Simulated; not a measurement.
GaP:
```
CELL_PARAMETERS angstrom
      3.16224     0.00000     0.00000
      0.00000     3.16224     0.00000
      0.00000     0.00000     3.16224
ATOMIC_POSITIONS crystal
  Ga 0.00000 0.00000 0.00000
  P  0.50000 0.50000 0.50000
```

Relaxed with PBEsol. Special points in fractions of this cell's reciprocal vectors: Γ (0.000, 0.000, 0.000); X (0.000, 0.500, 0.000); M (0.500, 0.500, 0.000); R (0.500, 0.500, 0.500).

### Question
List the band energies nearest the Fermi level at these points for PBEsol (plane waves, PAW).

### Answer
In eV from the Fermi level; about four levels below and three above (degenerate sets whole), none deeper than 8.9 eV; … stands for higher levels left out; points with the same levels are listed once.

```tsv
k	below	above
Γ	-0.79 -0.79 -0.79 -0.70	4.30 4.30 …
X	–	1.32 1.32 3.72
M	-5.87 -5.87 -4.80	2.22 7.88 7.88
R	-1.33 -0.89 -0.89 -0.89	…
```

Space group Pm-3m (CsCl type). The cell is a constructed one: a structure type filled with these elements; neither database checked (COD, Materials Project) lists it. It is not the phase usual at ambient conditions (space group No. 216). The PBEsol relaxation kept the symmetry of its start. At this level the phase is mechanically unstable. Scalar-relativistic: spin–orbit coupling is off unless named, which matters more the heavier the elements.

Potentials: the earlier of the program's two PAW sets. The files were generated under PBE; for other functionals the program regenerates the frozen cores, and for LDA and PBEsol the local potential too.
